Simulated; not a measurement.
## Relaxation of YIn

The calculation used an electronic-structure code, DFT PBEsol, scalar-relativistic, plane waves, PAW. (420 eV cutoff, 14×14×10 k-mesh, Gaussian smearing of 0.10 eV, no spin polarisation)

What was changed: relaxed at 15 GPa.

Other phases may be more stable at this pressure.

Input:

```yaml
crystal:
  lattice:
    - [3.2321156791, 0.0, 0.0]
    - [0.0, 3.2321156791, 0.0]
    - [0.0, 0.0, 4.0803353268]
  atoms:
    - { symbol: "Y", position: [0.0, 0.0, 0.0] }
    - { symbol: In, position: [0.5, 0.5, 0.5] }
basis:
  ecutwfc: 420
kpoints:
  mp_grid: { grid: [14, 14, 10] }
hamiltonian:
  xc: pbesol
scf:
  occupations: { method: gaussian, width: 0.1 }
output:
  forces: true
  stress: true
  eigenvalues: true
relax:
  adjacent_minimum: "off"
  f_tol: 0.008
  max_steps: 50
  cell: { stress_tol: 0.08, p_target: 15.0 }
```

F is the free energy. Steps run on the plane waves of an earlier cell, but the last one, and at times one on the way, on a freshly chosen basis, so a repeated geometry can differ a little in energy. The relaxation lowers the enthalpy F + PV at the target pressure, so F itself can rise.

Steps:

| step | F − F(1) (eV) | largest force component (eV/Å) | V (Å³/atom) | P (GPa) |
| --- | --- | --- | --- | --- |
| 1 | 0.0000 | 0.000 | 21.313 | 15.98 |
| 2 | -0.0856 | 0.000 | 21.778 | 13.30 |
| 3 | -0.0307 | 0.000 | 21.468 | 15.02 |
| 4 | -0.0426 | 0.000 | 21.527 | 14.58 |
| 5 | -0.0567 | 0.000 | 21.620 | 13.53 |
| 6 | -0.0223 | 0.000 | 21.410 | 14.92 |
| 7 | -0.0215 | 0.000 | 21.405 | 15.00 |
| 8 | -0.0215 | 0.000 | 21.405 | 15.00 |

Relaxed structure:

```yaml
crystal:
  lattice:
    - [3.19466, 0.00000, 0.00000]
    - [0.00000, 3.19466, 0.00000]
    - [0.00000, 0.00000, 4.19457]
  atoms:
    - { symbol: Y, position: [0.00000, 0.00000, 0.00000] }
    - { symbol: In, position: [0.50000, 0.50000, 0.50000] }
```

It takes space group P4/mmm (No. 123, tetragonal). Conventional cell: a = 3.195 Å, b = 3.195 Å, c = 4.195 Å, α = 90.00°, β = 90.00°, γ = 90.00°. Y (site symmetry 4/mmm) is surrounded by 8 In at 3.08 Å and 4 Y at 3.19 Å. In (site symmetry 4/mmm) is surrounded by 8 Y at 3.08 Å and 4 In at 3.19 Å.

The run converged. The run took about 50 core-seconds.